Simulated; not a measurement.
Mg₂Ge (anti-fluorite)

```xyz
3
Lattice="0.0000 3.2106 3.2106 3.2106 0.0000 3.2106 3.2106 3.2106 0.0000" Properties=species:S:1:pos:R:3 pbc="T T T"
Ge     0.0000     0.0000     0.0000
Mg     1.6053     1.6053     1.6053
Mg     4.8159     4.8159     4.8159
```

Scan: atom 2 (Mg, nearest neighbour Ge at 2.780 Å; its periodic images, 4.5 Å or more away, move with it) is displaced along Cartesian [110], direction (0.707, 0.707, 0.000) in Cartesian axes, by s. The other atoms stay.

Method: PBE (plane waves to 420 eV, PAW, scalar-relativistic). k mesh 7×7×7 (Γ-centred), Fermi-Dirac smearing 0.05 eV. The energy includes the smearing's −TS. As the smearing reaches across the gap at some points, energies and forces of such displacements shift with the k mesh and the smearing. Mg2Ge was relaxed with its symmetry unable to fall. ΔE is measured from the undisplaced structure. The last digit holds for this mesh only.

| s (Å) | ΔE (meV/cell) |
|---|---|
| -0.280 | 156.0 |
| -0.224 | 99.1 |
| -0.168 | 55.4 |
| -0.112 | 24.5 |
| -0.056 | 6.1 |
| 0.000 | 0.0 |
| 0.056 | 6.1 |
| 0.112 | 24.5 |
| 0.168 | 55.4 |
| 0.224 | 99.1 |
| 0.280 | 156.0 |

### Question
What force constant k = d²E/ds² at s = 0 does the table give?

### Answer
3.9 eV/Å². It is the second difference of the nearest points, corrected with the next pair.

### Question
With k = 3.90 eV/Å² from the forces, is the well harmonic out to s = 0.280 Å?

### Answer
½ks² = 153 meV/cell against the computed 156 meV/cell, so the well is close to harmonic there.

(A displaced cell: forces are minus the slopes of the energy, force constants its curvatures, and phonons follow from these.)
